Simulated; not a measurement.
Relaxed Cu$_{3}$N (ReO3 type, space group Pm-3m):

```yaml
crystal:
  lattice:
    - [3.78721, 0.00000, 0.00000]
    - [0.00000, 3.78721, 0.00000]
    - [0.00000, 0.00000, 3.78721]
  atoms:
    - { symbol: N, position: [0.00000, 0.00000, 0.00000] }
    - { symbol: Cu, position: [0.50000, 0.00000, 0.00000] }
    - { symbol: Cu, position: [0.00000, 0.00000, 0.50000] }
    - { symbol: Cu, position: [0.00000, 0.50000, 0.00000] }
```

In each cell atom 2 (Cu, nearest neighbour N at 1.894 Å; its periodic images, 3.8 Å or more away, move with it) moves by s·(-1.000, 0.000, 0.000) (towards the nearest neighbour), the rest being held.

Level of theory: r2SCAN (plane waves to 500 eV, PAW, scalar-relativistic). k mesh 7×7×7 (Γ-centred), Fermi-Dirac smearing 0.05 eV. Energies are smeared free energies. Left out: 2 of 11 points, with atoms too close for the PAW data. Cu3N is run without spin polarisation. Cu3N was relaxed with its symmetry unable to fall. ΔE is measured from the undisplaced structure.

```
s (Å)   ΔE (meV/cell)
------  -------------
-0.304           1203
-0.228            623
-0.152            260
-0.076             63
0.000               0
0.076              63
0.152             260
0.228             623
0.304            1203
```

**Question.** What force constant k = d²E/ds² at s = 0 does the table give?

**Answer.** 21 eV/Å². It is the second difference of the nearest points, corrected with the next pair.

**Question.** With k = 21.42 eV/Å² from the forces, is the well harmonic out to s = 0.304 Å?

**Answer.** ½ks² = 990 meV/cell against the computed 1203 meV/cell, so the well is stiffer than harmonic there.

(For displaced atoms, the force is minus the slope of the energy, and its curvature is a force constant, which sets phonon frequencies.)
